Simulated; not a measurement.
**What DFT gives for SeS**

```
S Se
1.0
     0.00000    2.80957    2.80957
     2.80957    0.00000    2.80957
     2.80957    2.80957    0.00000
S Se
1 1
Cartesian
  0.0000 0.0000 0.0000
  1.4048 1.4048 1.4048
```

Single point with PBE, no spin polarisation. Cutoff 420 eV, PAW datasets, 8×8×8 Γ-centred k mesh, methfessel-paxton filling (width 0.1539 eV).

Q: What does the stress say?

A: The pressure is 14.8 GPa (compression positive), so with the atoms held at these fractions the cell would first expand.

Q: Which element gives electrons and which takes them?

A: Bader charges in e: Se +0.24, S -0.24. In the mean Se gives up most and S takes most.

Q: What do density and ELF say about some of the short contacts?

A: S–Se at 2.43 Å: least valence density 0.51 e/Å³ and ELF 0.47 there. These are pseudo-fields; inside the PAW spheres they differ from the all-electron ones.

Q: Is there a gap?

A: It is a metal, with about 1.7 states/eV a cell as the mean within 0.25 eV of the Fermi level, mostly Se p (50 %) and S p (39 %).

Origin: a known structure type with other elements, at an estimated volume, so it need not be a known compound. Caveats: many states at the Fermi level without spin polarisation, so a magnetic state may lie lower; wide smearing.

Run time: the run behind this (2 atoms in its input) needed 22 s on one thread (processor not recorded). The program was a development build.
